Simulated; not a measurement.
SrCu2As2:
Space group I4/mmm (No. 139); a = 4.201 Å, b = 4.201 Å, c = 11.012 Å, α = 90.00°, β = 90.00°, γ = 90.00°

| atom | site | symmetry | x | y | z |
|---|---|---|---|---|---|
| Sr | 2a | 4/mmm | 0.0000 | 0.0000 | 0.0000 |
| Cu | 4d | -4m2 | 0.0000 | 0.5000 | 0.2500 |
| As | 4e | 4mm | 0.0000 | 0.0000 | 0.3708 |
(The calculation used a cell of 5 atoms; values per cell refer to that cell.)

Relaxed with PBE.

### Question
Decompose the optical modes at the zone centre into irreducible representations, and say which are infrared and Raman allowed.

### Answer
Point group 4/mmm: Γ_opt = A1g + 2A2u + B1g + 2Eg + 2Eu. Infrared: A2u, Eu. Raman: A1g, B1g, Eg.

### Question
Assign frequencies (DFPT, PBE in a plane-wave PAW code).

### Answer
Eg 32i, Eu 108, A2u 108, B1g 119, A2u 162, A1g 166, Eu 168, Eg 182 cm⁻¹.

Subscripts of B labels follow the axes of the standard setting.

The first step of the workflow began from a Materials Project structure, measured or hypothetical; the Crystallography Open Database copy checked does not list it. Its standing as an ambient phase is unchecked. The cell was relaxed with PBE under the symmetry of its start; of distortions, only those at the zone centre were tested, and some modes there are weakly imaginary. No spin polarisation was allowed. As this level gives no gap, phonon frequencies hold no LO–TO term and depend on the k-mesh and smearing (Fermi–Dirac, 0.1 eV here).

Potentials: the later of the program's two PAW sets.
